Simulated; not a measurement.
## Guessed and relaxed cells of SbAs

The guess for SbAs is a distorted database cell: SbAs type (R-3m) distorted into a subgroup (Cm, No. 8) (largest shift (Å) 0.17).

POSCAR.start

```
Sb As
1.0
     3.40189   -1.98479    0.00000
     3.40189    1.98479    0.00000
    -2.51267    0.00000    3.74573
Sb As
1 1
Direct
  0.48397 0.48397 0.45294
  0.01603 0.01603 0.04706
```

The calculation used DFT PBE, scalar-relativistic, plane waves, PAW. Cutoff 420 eV, Gaussian smearing, Γ-centred meshes. Cell and atoms relax on a converged mesh. In metals the finer mesh still leaves noise of several meV/atom or more. The steps can't lower the symmetry of their start. No spin polarisation.

POSCAR.end

```
Sb As
1.0
     2.05042    1.18381    3.68706
    -2.05042    1.18381    3.68706
     0.00000   -2.36762    3.68706
Sb As
1 1
Cartesian
  0.0000 0.0000 5.3121
  0.0000 0.0000 0.2197
```

The symmetry goes from Cm (No. 8) to R3m (No. 160). The volume per atom grows by 6.2 %, from 25.3 to 26.8 Å³. The shortest distance goes from 2.64 Å (Sb–As) to 2.75 Å (Sb–As).

```yaml
Volume_per_atom: 26.85 Å³
Density: 6.08 g/cm³
Energy_over_the_elements: −0.01 eV/atom
Gap_on_the_16×16×16_mesh_of_the_2-atom_cell: 0 eV (a metal)
```

The zero of energy is the elements' standard structures at the same level; no fitted shifts are applied. The formation energy is too near zero to say whether this cell lies below the elements.

The last run used Gaussian smearing of 0.10 eV. For metals, differences of a few meV/atom aren't resolved. These runs have no spin–orbit coupling, which can matter for Sb. The zero gap may come from the functional, which often closes small gaps. The reference form of As is held partly by dispersion forces, which this level lacks. A structure relaxed within its symmetry needn't be a true minimum. In all, the 3 runs took 38 min on 1 thread of Arm Neoverse N1, on a shared host.
